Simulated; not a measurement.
Input:

Input:
```yaml
crystal:
  lattice:
    - [4.1616801815, 0.0, 0.0]
    - [-2.0808400907, 3.6041207596, 0.0]
    - [0.0, 0.0, 9.5032477018]
  atoms:
    - { symbol: Hg, position: [0.7134676277, 0.0, 0.6666666667] }
    - { symbol: Hg, position: [0.0, 0.7134676277, 0.3333333333] }
    - { symbol: Hg, position: [0.2865323723, 0.2865323723, 0.0] }
    - { symbol: S, position: [0.498729462, 0.0, 0.1666666667] }
    - { symbol: S, position: [0.0, 0.498729462, 0.8333333333] }
    - { symbol: S, position: [0.501270538, 0.501270538, 0.5] }
kpoints:
  mp_grid: { grid: [8, 8, 3] }
  band_path:
    path:
      - [[0.0, 0.0, 0.0], [0.5, 0.0, 0.0], [0.3333333333, 0.3333333333, 0.0], [0.0, 0.0, 0.0], [0.0, 0.0, 0.5], [0.5, 0.0, 0.5], [0.3333333333, 0.3333333333, 0.5], [0.0, 0.0, 0.5]]  # Γ-M-K-Γ-A-L-H-A
      - [[0.5, 0.0, 0.5], [0.5, 0.0, 0.0]]  # L-M
      - [[0.3333333333, 0.3333333333, 0.5], [0.3333333333, 0.3333333333, 0.0]]  # H-K
      - [VBM, CBM]
    npoints: 12
basis: { xc_grid: 2 }
hamiltonian:
  xc: pbe
  dispersion: d3bj
  pseudopotentials: { kind: paw }
scf:
  n_extra_bands: 12
  convergence: { dr2_threshold: 0.0000000001 }
  occupations: { method: fixed }
checkpoint: { write: static.run }
output:
  forces: true
  stress: true
  eigenvalues: true
  cutoff_correction: 700 eV
  dos:
    e_range: [-15.0, 12.0]
    de: 0.05
    nscf_kmesh: { grid: [12, 12, 5] }
    projected: { site_lists: { cell: [Hg, S] } }
```

Output (shortened):

```
Pseudopotential: Hg, paw, valence charge 20
Pseudopotential: S, paw, valence charge 6
Functional definition: PBE
Crystal: 6 atoms, lattice volume = 142.541 Å³
Basis set: ecut = 420 eV, 2737 PW (Γ), exchange–correlation on 60×60×128 points (8 copies of the dense FFT grid, shifted against one another)
Bands: 51, of which v1, the nominal top of the filled ones, is band 39 counted from 1 (38 counted from 0)
Symmetry: 6 space group operations
Space group: P3221 (ITA 154), of the structure as read, at distance tolerance 5.2e-5 Å
k-points: 25 of 192 (time reversal used)
SCF iter   1: F=—  HF=-44149.381876 eV  |F-HF|=—  |Δ(HF+E_count)|=         —  Δρ=1.48e-3  dr2=2.22e-3  ethr=1.77e-3  ⟨swp⟩=5.4  Hψ=4329  notcnv=0  defer=243
preconditioner: auto → Resta (q_TF=auto, 2.467 Å⁻¹)
SCF iter   2: F=—  HF=-44149.382623 eV  |F-HF|=—  |Δ(HF+E_count)|=   7.48e-4  Δρ=7.21e-4  dr2=4.06e-4  ethr=2.85e-6  ⟨swp⟩=2.4  Hψ=2340  notcnv=0  defer=250
SCF iter   3: F=—  HF=-44149.382878 eV  |F-HF|=—  |Δ(HF+E_count)|=   2.55e-4  Δρ=1.76e-4  dr2=3.32e-5  ethr=5.21e-7  ⟨swp⟩=2.0  Hψ=1808  notcnv=0  defer=249
SCF iter   4: F=—  HF=-44149.382846 eV  |F-HF|=—  |Δ(HF+E_count)|=   3.20e-5  Δρ=3.72e-5  dr2=2.04e-6  ethr=4.25e-8  ⟨swp⟩=2.0  Hψ=1797  notcnv=0  defer=205
SCF iter   5: F=—  HF=-44149.382869 eV  |F-HF|=—  |Δ(HF+E_count)|=   2.30e-5  Δρ=1.27e-5  dr2=2.60e-7  ethr=2.62e-9  ⟨swp⟩=2.2  Hψ=1709  notcnv=0  defer=164
SCF iter   6: F=—  HF=-44149.382870 eV  |F-HF|=—  |Δ(HF+E_count)|=   1.42e-7  Δρ=3.12e-6  dr2=1.59e-8  ethr=3.33e-10  ⟨swp⟩=2.0  Hψ=1736  notcnv=0  defer=164
SCF iter   7: F=—  HF=-44149.382870 eV  |F-HF|=—  |Δ(HF+E_count)|=   1.48e-8  Δρ=7.43e-7  dr2=8.55e-10  ethr=2.03e-11  ⟨swp⟩=2.0  Hψ=1794  notcnv=0  defer=164
SCF iter   8: F=-44149.382870 eV  HF=-44149.382870 eV  |F-HF|=1.46e-11  |Δ(HF+E_count)|=   1.13e-9  Δρ=1.27e-7  dr2=2.52e-11  ethr=1.00e-12  ⟨swp⟩=13.5  Hψ=6914  notcnv=0
SCF 1 converged in 8 iterations: F = -44149.382870 eV  dr2 = 2.52e-11
NSCF: frozen V_eff on 34 k-points
NSCF: frozen V_eff on 34 k-points
NSCF: frozen V_eff on 34 k-points
NSCF: frozen V_eff on 7 k-points
NSCF: frozen V_eff on 4 k-points
NSCF: frozen V_eff on 18 k-points
NSCF: frozen V_eff on 8 k-points
NSCF: frozen V_eff on 18 k-points
NSCF: frozen V_eff on 14 k-points
NSCF: frozen V_eff on 4 k-points
NSCF: frozen V_eff on 14 k-points
NSCF: frozen V_eff on 4 k-points
NSCF: frozen V_eff on 124 k-points
NSCF: frozen V_eff on 81 k-points
SCF converged after 8 iterations
Free energy (F): -44149.382870 eV
Harris-Foulkes:  -44149.382870 eV  (|F-HF|=1.46e-11)
Internal energy: -44149.382870 eV  (E = F + TS)
E sigma→0 (E₀):  -44149.382870 eV
Estimated correction to a cutoff of 700 eV: -0.007991 eV
Fermi energy:    8.772573 eV
--- Per-component energies (eV) ---
  E_band       = -1429.279608
  E_kinetic    = 2128.467423
  E_local      = -9776.947326  (includes V_loc(G=0)·N_el)
  E_nonlocal   = 304.030199
  E_hartree    = 4149.815580
  E_xc         = -951.117374
  E_vxc        = -1047.190465  (∫ρ·V_xc dr)
  E_paw        = -31633.450770  (= ΣΔE_a)
  E_vpaw       = -1337.273406  (= ΣTr[D̂ρ^β])
  E_aug_tail   = 0.002796  (compensation charges beyond the density's cutoff)
  E_ewald      = -8368.117642
  E_disp       = -2.065755  (pairwise vdW)
  E_smearing   =  0.000000  (= −TS)
  E_closure    = 0.000000  (closes the sum)
  Σ components = -44149.382870   (vs F -44149.382870, Δ=0.00e0)
  [band-id]    e_kinetic+e_local+e_nonlocal+2·e_hartree+e_vxc+e_vpaw+e_augmentation_tail = -1429.279620   (vs E_band -1429.279608, Δ=-1.20e-5)
--- Forces (eV/Å), atoms counted from 1 ---
  atom   1  Hg    -0.00036501     0.00000000     0.00000000
  atom   2  Hg     0.00018250    -0.00031611     0.00000000
  atom   3  Hg     0.00018250     0.00031611     0.00000000
  atom   4  S      0.00001015     0.00000000     0.00000000
  atom   5  S     -0.00000508     0.00000879     0.00000000
  atom   6  S     -0.00000508    -0.00000879     0.00000000
  max |Σ_I F_I| component: 5.20e-17 eV/Å
--- Stress (GPa, compression-positive) ---
       -0.000880       0.000000       0.000000
        0.000000      -0.000880       0.000000
        0.000000       0.000000       0.001629
  P = ⅓ Tr σ =  0.0000 GPa ( 0.000 kbar)
--- Band table (eV; the first three rows and the last of 25) ---
  k-point 0: bands = ["-105.3779", "-105.3779", "-105.3779", "-53.9608", "-53.9608", "-53.9598", "-53.7842", "-53.7839", "-53.7839", "-53.7653", "-53.7653", "-53.7647", "-4.4112", "-3.4903", "-3.4903", "1.6407", "1.6407", "2.0541", "2.1032", "2.1032", …
  k-point 1: bands = ["-105.3779", "-105.3779", "-105.3779", "-53.9612", "-53.9604", "-53.9599", "-53.7842", "-53.7841", "-53.7838", "-53.7654", "-53.7650", "-53.7648", "-4.2909", "-3.9543", "-3.1087", "1.1808", "1.9046", "1.9893", "2.1861", "2.2897", …
  k-point 2: bands = ["-105.3779", "-105.3779", "-105.3779", "-53.9609", "-53.9609", "-53.9598", "-53.7843", "-53.7840", "-53.7840", "-53.7653", "-53.7653", "-53.7648", "-4.3361", "-3.4814", "-3.4598", "1.6057", "1.6259", "2.0742", "2.1470", "2.2164", …
  k-point 24: bands = ["-105.3779", "-105.3779", "-105.3779", "-53.9613", "-53.9606", "-53.9602", "-53.7845", "-53.7844", "-53.7842", "-53.7653", "-53.7652", "-53.7652", "-3.7005", "-3.5459", "-3.2197", "1.3419", "2.0349", "2.2035", "2.2940", "2.3609", …
```

Cost: roughly 4 core-minutes on shared cores.

Space group P3_221. The PBE+D3(BJ) relaxation kept the symmetry of its start; of distortions, only those at the zone centre were tested. Scalar-relativistic: spin–orbit coupling is off unless named, which matters more the heavier the elements.

Potentials: the later of the program's two PAW sets.

The program is a plane-wave DFT code.
